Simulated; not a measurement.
# Property card for PI₂

PI2:
```yaml
crystal:
  lattice:
    - [-1.82854, -0.87241, -6.82728]
    - [-1.00706, -6.72162, 0.00000]
    - [-4.20790, 0.00000, 0.00000]
  atoms:
    - { symbol: P, position: [0.03846, 0.85887, 0.38147] }
    - { symbol: P, position: [0.96154, 0.14113, 0.61853] }
    - { symbol: I, position: [0.34748, 0.77134, 0.57093] }
    - { symbol: I, position: [0.65252, 0.22866, 0.42907] }
    - { symbol: I, position: [0.80065, 0.68223, 0.82544] }
    - { symbol: I, position: [0.19935, 0.31777, 0.17456] }
```

Space group P-1 (No. 2); conventional cell a = 4.2079 Å, b = 6.7966 Å, c = 7.1215 Å, α = 80.84°, β = 75.12°, γ = 81.48°.

Method: LDA (plane waves, PAW). Structure relaxed to zero pressure with the same functional. Other levels are named where they apply.

### Cell and energy

* **Volume per atom**: 32.18 Å³
* **Density**: 4.90 g/cm³
* **Formation energy from the elements (no fitted shifts)**: -0.024 eV/atom

### Electronic structure

Band gap: 1.32 eV (indirect)
Valence-band maximum: off the standard path, at k = (0.359, -0.297, 0.385) in fractions of the reciprocal vectors
Conduction-band minimum: at R (k = 0.500, 0.500, 0.500 in fractions of the reciprocal vectors)
Smallest direct gap on the standard path: 1.35 eV
Electron effective mass: 0.45, 0.90, 4.1 mₑ (principal values)
Hole effective mass: 0.47, 1.3, 5.4 mₑ (principal values)

### Dielectric response

- Electronic dielectric constant ε∞ (DFPT): 6.56 (xx), 7.21 (yy), 9.50 (zz)
- Static dielectric constant ε0 (ions relaxed, cell fixed): 7.55 (xx), 9.60 (yy), 10.6 (zz)
- Born charges (a third of the trace): P +1.35, I -0.73 to -0.62 e

### Phonons

- Highest zone-centre frequency (without LO–TO term): 54.0 meV
- Zone-centre stability: no imaginary mode at Γ
- Dynamical stability on the path: stable (no imaginary branch)
- Zero-point energy: 25.4 meV/atom
- Vibrational entropy at 300 K: 45.8 J/(K·mol of atoms)

The workflow started from an entry of the Crystallography Open Database (COD, 120 K). Its standing as an ambient phase is unchecked. Symmetry was held in the LDA relaxation. A crystal of weakly bound molecules computed without a dispersion correction: the cell and the soft elastic constants depend strongly on that. The references are the lowest solids computed at this level, not always the standard phases. Spin–orbit coupling is left out wherever it is not named.

Potentials: the later of the program's two PAW sets.
